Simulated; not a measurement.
Starting cell, Mg2Si (antifluorite type, space group Fm-3m):

```yaml
crystal:
  lattice:
    - [0.00000, 6.36484, 6.36484]
    - [3.18242, 0.00000, 3.18242]
    - [3.18242, 3.18242, 0.00000]
  atoms:
    - { symbol: Si, position: [0.00000, 0.00000, 0.00000] }
    - { symbol: Si, position: [0.50000, 0.00000, 0.00000] }
    - { symbol: Mg, position: [0.12500, 0.25000, 0.25000] }
    - { symbol: Mg, position: [0.62500, 0.25000, 0.25000] }
    - { symbol: Mg, position: [0.37500, 0.75000, 0.75000] }
    - { symbol: Mg, position: [0.87500, 0.75000, 0.75000] }
```

Scan: atom 5 (Mg, nearest neighbour Si at 2.756 Å; its periodic images, 4.5 Å or more away, move with it) is displaced towards the nearest neighbour, direction (-0.577, -0.577, 0.577) in Cartesian axes, by s. The other atoms stay.

Calculation: PBE (plane waves to 420 eV, PAW, scalar-relativistic). k mesh 7×7×7 (Γ-centred), Fermi-Dirac smearing 0.05 eV. E stands for the smeared free energy. Mg2Si was relaxed with its symmetry unable to fall. The zero of ΔE is the undisplaced structure.

```csv
s (Å),ΔE (meV/cell)
-0.280,133.7
-0.224,88.9
-0.168,51.9
-0.112,24.0
-0.056,6.2
0.000,0.0
0.056,6.8
0.112,28.2
0.168,withheld
0.224,122.6
0.280,200.4
```

Task: Fit a polynomial form (powers 2, 3, 4) to the given rows and predict ΔE at s = 0.168.

Result: Least squares on the 10 given rows: ΔE = (2069)·s² + (1515)·s³ + (784.1)·s⁴, in meV/cell with s in Å; root-mean-square residual 0.10 meV/cell. At 0.168 the fit gives 66.2 meV/cell; the calculation gives 66.1 meV/cell, so the interpolation is off by 0.1 (+0.2 %). The quadratic term alone would give 58.4 meV/cell.

(For displaced atoms, the force is minus the slope of the energy, and its curvature is a force constant, which sets phonon frequencies.)
